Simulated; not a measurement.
**Does this entry for P2O5 lie near equilibrium?**

The cell is a Materials Project structure (computed, not necessarily an observed phase), taken as it stands.

```
P O
1.0
     4.93704    0.00000    0.00000
    -1.81786    4.59018    0.00000
    -1.55959   -2.29509    8.29378
P O
4 10
Direct
  0.94168 0.59338 0.34826
  0.26198 0.59960 0.64888
  0.86425 0.70529 0.84960
  0.85393 0.01509 0.15597
  0.66232 0.48423 0.38556
  0.11554 0.27400 0.62062
  0.74321 0.40940 0.88927
  0.52885 0.86742 0.11929
  0.98155 0.98847 0.99563
  0.24207 0.74784 0.49649
  0.02137 0.35289 0.22757
  0.13770 0.79765 0.77223
  0.60959 0.77141 0.72572
  0.03249 0.86807 0.26687
```

Atom numbers follow the list; atoms alike are taken as one site, whose name carries the number of the first.

Computed with an electronic-structure code: DFT, PBE, plane waves and PAW, scalar-relativistic, 420 eV cutoff, Γ-centred 5×5×3 k-points, Fermi–Dirac smearing 0.02 eV.

Task: Do the atoms and the cell lie near the calculated equilibrium?

Result: No. The largest force is 4.9 eV/Å, on atom 1 (P: 4 O at 1.41–1.65 Å), and the pressure is 2.3 GPa. 

Cost: the run behind this (14 atoms in its input) took 57 s of wall time on one thread of Arm Neoverse V2. Launch command: `dft run input.yaml --threads 1 --pin off --max-ram 2560MiB --backend cpu --events-out ev --progress --plain --runs-dir out`. The host was shared with other jobs. The program was a development build.
